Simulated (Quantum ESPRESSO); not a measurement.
ScF3, space group R-3m (No. 166):

```xyz
4
Lattice="2.9015 1.6752 2.3090 -2.9015 1.6752 2.3090 0.0000 -3.3503 2.3090" Properties=species:S:1:pos:R:3 pbc="T T T"
Sc     0.0000     0.0000     0.0000
F     -1.4507     2.5127     3.4635
F     -1.4507    -2.5127     3.4635
F      2.9015     0.0000     3.4635
```
The cell was made here from a computed Materials Project entry: strained by -2 % along the unique axis and by +1 % across it, atoms relaxed (PBE without dispersion, pw.x of a modified build of Quantum ESPRESSO, symmetry kept). The parent is ScF3 in R32; whether this form has been observed was not checked. Stability against distortions was not tested. The run has no spin polarisation.

```csv
site,Wyckoff letter,site symmetry
Sc,a,-3m
F,d,2/m
```

Cores are frozen. Against all-electron runs on small test molecules, this scheme's |Vzz| missed by −11 % on Sc, −6 to +4 % (−29 % in KF) on F.

Task: Where does symmetry force the field gradient to vanish or to be axial, and what does a PBE PAW density (pw.x of Quantum ESPRESSO, JTH datasets) with the all-electron reconstruction of Petrilli and co-workers give?

Result: 
```
site                                by symmetry  Vzz (a.u.)   η_Q
----  -----------------------------------------  ----------  ----
Sc    axial, η = 0 (an axis of order 3 or more)       0.056  0.00
F                                     η is free       0.667  0.02
```
